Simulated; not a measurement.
LaSi$_{2}$ in space group I4_1/amd (No. 141; Si on 8e, La on 4a) is relaxed with PBE in a plane-wave PAW code. What lattice parameters of the conventional cell result?

a = 4.342 Å, c = 13.850 Å.

Give the free coordinates with the occupied sites.

In one choice of origin and axes:

```json
[
 {"atom": "Si", "site": "8e", "symmetry": "2mm.", "x": "0.0000", "y": "0.0000", "z": "0.4150"},
 {"atom": "La", "site": "4a", "symmetry": "-4m2", "x": "0.0000", "y": "0.0000", "z": "0.0000"}
]
```

Is it a metal or does it have a gap at this level?

No gap at this level.

The workflow started from an entry of the Crystallography Open Database (COD). Whether it is the stable phase at ambient conditions was not checked. The cell was relaxed with PBE under the symmetry of its start; its stability against distortions is not shown here. Scalar-relativistic: spin–orbit coupling is off unless named, which matters more the heavier the elements.

Potentials: the later of the program's two PAW sets.
